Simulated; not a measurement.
The relaxed structure here is a generated cell of Au: the first start was made by placing the elements on the sites of a structure type, and the end was not matched to a known phase here, so it may be hypothetical. Known forms of Au include space group No. 225.

One stationary structure of Au. Level of theory: r2SCAN (plane waves to 500 eV, PAW, scalar-relativistic).

```xyz
2
Lattice="-2.6530 2.6530 1.3629 2.6530 -2.6530 1.3629 2.6530 2.6530 -1.3629" Properties=species:S:1:pos:R:3 pbc="T T T"
Au     0.0000     2.6530     0.6814
Au     0.0000     0.0000     0.0000
```

Task: Find the space group and the Wyckoff positions (tolerance 0.01 Å).

Result: Space group I4₁/amd, origin choice 1 (No. 141); a = b = 5.3060 Å, c = 2.7257 Å, α = β = γ = 90.00°

```csv
atom,site,symmetry,x,y,z
Au,4a,-4m2,0.0000,0.0000,0.0000
```

This is the AFLOW prototype A_tI4_141_a (A5, as in Sn).

Task: Give the shortest distances between elements (the closest pairs, up to four, under 3.6 Å).

Result: Au–Au 2.73 Å.

The volume per atom comes out as 19.19 Å³. The density is 17.05 g/cm³ and the band gap is zero (metallic). The density of states at the Fermi level is about 0.28 states/eV/atom (0.05 eV Fermi–Dirac broadening, 19×19×19 k-mesh).

No spin polarisation in the result.

The run could not lose the symmetry of its start, so the end can be a saddle point.

All atoms sit on sites fixed by symmetry, so only the cell could relax.
